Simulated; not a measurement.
# CuNiGe2: settings compared

The input file (plane waves):

```yaml
crystal:
  lattice:
    - [3.714253, 0.0, 0.0]
    - [-1.857126, 3.216638, 0.0]
    - [0.0, 0.0, 4.711077]
  atoms:
    - { symbol: Cu, position: [0.0, 0.0, 0.0] }
    - { symbol: Ni, position: [0.0, 0.0, 0.5] }
    - { symbol: Ge, position: [0.33333, 0.66667, 0.2703] }
    - { symbol: Ge, position: [0.66667, 0.33333, 0.7297] }
  symmetry: { tolerance: 0.0003 }
kpoints:
  mp_grid: { grid: [6, 6, 4], shift: [0, 0, 0] }
magnetization:
  spin_polarized: false
scf:
  occupations: { method: fermi_dirac }
hamiltonian:
  pseudopotentials: { kind: paw }
  xc: pbe
basis:
  ecutwfc: 420
output:
  forces: true
  stress: true
  eigenvalues: true
```

Run with:

```bash
dft run input.yaml --threads 1 --pin off --max-ram 2560MiB --backend cpu --events-out ev --progress --plain --runs-dir out
```

Origin of the cell: a known structure type with other elements, at an estimated volume, so it need not be a known compound.

The smearing width isn't typed, so it takes its default of 0.1 eV.

Output of this run (shortened):

```
SCF iter   1: F=—  HF=-21055.211898 eV  Δρ=3.79e-3  dr2=6.97e-3  defer=3
SCF iter   2: F=—  HF=-21055.213654 eV  Δρ=6.57e-3  dr2=1.47e-2  defer=6
SCF iter   3: F=—  HF=-21055.211212 eV  Δρ=1.99e-3  dr2=1.54e-3  defer=7
SCF iter   4: F=—  HF=-21055.211102 eV  Δρ=5.93e-4  dr2=1.51e-4  defer=6
SCF iter   5: F=—  HF=-21055.211136 eV  Δρ=2.73e-4  dr2=4.03e-5  defer=6
SCF iter   6: F=—  HF=-21055.211131 eV  Δρ=5.00e-5  dr2=9.91e-7  defer=6
SCF iter   7: F=—  HF=-21055.211132 eV  Δρ=2.09e-5  dr2=2.31e-7  defer=6
SCF iter   8: F=-21055.211131 eV  HF=-21055.211131 eV  Δρ=1.30e-5  dr2=6.85e-8
SCF 1 converged in 8 iterations: F = -21055.211131 eV  dr2 = 6.85e-8
SCF converged after 8 iterations
Free energy (F): -21055.211131 eV
Harris-Foulkes:  -21055.211131 eV  (|F-HF|=4.93e-8)
Internal energy: -21055.169089 eV  (E = F + TS)
E sigma→0 (E₀):  -21055.190110 eV
Entropy (-TS):   -0.042043 eV (-10.511 meV/atom)
Fermi energy:    14.592914 eV
--- Per-component energies (eV) ---
  E_band       = -899.346014
  E_kinetic    = 810.841607
  E_local      = -12780.675330  (includes V_loc(G=0)·N_el)
  E_nonlocal   = 1859.345351
  E_hartree    = 5584.064414
  E_xc         = -328.575616
  E_vxc        = -358.408123  (∫ρ·V_xc dr)
  E_paw        = -7330.087918  (= ΣΔE_a)
  E_vpaw       = -1598.561357  (= ΣTr[D̂ρ^β])
  E_aug_tail   = 0.001477  (compensation charges beyond the density's cutoff)
  E_ewald      = -8870.083073
  E_smearing   = -0.042043  (= −TS)
  Σ components = -21055.211131   (vs F -21055.211131, Δ=0.00e0)
--- Forces (eV/Å), atoms counted from 1 ---
  atom   1  Cu     0.000000    -0.000000     0.000000
  atom   2  Ni     0.000000     0.000000     0.000000
  atom   3  Ge     0.000000     0.000000     0.010202
  atom   4  Ge     0.000000     0.000000    -0.010202
  max |Σ_I F_I| component: 1.85e-17 eV/Å
--- Stress (GPa, compression-positive) ---
        6.695369       0.000000      -0.000000
        0.000000       6.695369       0.000000
       -0.000000       0.000000      13.021607
  P = ⅓ Tr σ = 8.8041 GPa (88.041 kbar)
```

The same input was run again with these changes:

1. `basis.ecutwfc` 420 → "36.7 Ry"
2. `scf.occupations.method` fermi_dirac → gaussian; `scf.occupations.width` default → 0.001
3. `basis.ecutrho_ratio` default → 0; `scf.max_iter` default → 75

```
 run            end  SCF iterations  P (GPa)  max force component (eV/Å)  gap on mesh (eV)  moment (μB)  ΔE(σ→0) (meV/atom)
base      converged               8     8.80                       0.010              none            –                   0
   1      converged               8     8.79                       0.010              none            –               -1.68
   2      converged               8     8.68                       0.024              none            –               -0.03
   3  input refused               0        –                           –                 –            –                   –
```

Energies are compared only where functional, datasets, charge and starting cell are the same.

Caveats of the base run: no spin polarisation, so a magnetic state may lie lower; the k mesh is coarse if the cell is a metal.

The base run ran for 2.3 s on 1 thread of AMD EPYC 7R13 Processor (Zen 3), with other jobs on the host, peak memory 0.42 GiB, from the program's own first density.
